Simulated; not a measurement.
Values for one crystal, relaxed and computed with PBE+D3(BJ) (plane waves, PAW); other levels are named.

| Quantity | Result |
|---|---|
| Volume per atom | 29.41 Å³ |
| Band gap | 0.24 eV (indirect) |
| Hole effective mass | 0.031, 0.031, 0.24 mₑ (principal values) |
| Conduction-band minimum | off the standard path, at k = (-0.150, -0.070, 0.328) |
| Valence-band maximum | at Γ |
| Formation energy from the elements (no fitted shifts) | -0.11 eV/atom |
| Electron effective mass | 0.086, 0.13, 0.57 mₑ (principal values) |

Which of these materials gives this?
(A) Ge2Sb2Te5, R-3m (Pearson symbol hR9)
(B) MoSe2, P6_3/mmc (Mo on 2d, Se on 4f)
(C) TeO2, fluorite
(D) GeS, Pnma (Ge on 4c, S on 4c)

A, Ge2Sb2Te5, R-3m (Pearson symbol hR9)

The start of the workflow was typed in or built on a structure type; neither database checked (COD, Materials Project) lists it. It is not the phase usual at ambient conditions (space group No. 164). The cell was relaxed with PBE+D3(BJ) under the symmetry of its start; whether a distortion lowers the energy is not shown. The references are the lowest solids computed at this level, not always the standard phases. Scalar-relativistic: spin–orbit coupling is off unless named, which matters more the heavier the elements.

Potentials: the later of the program's two PAW sets.
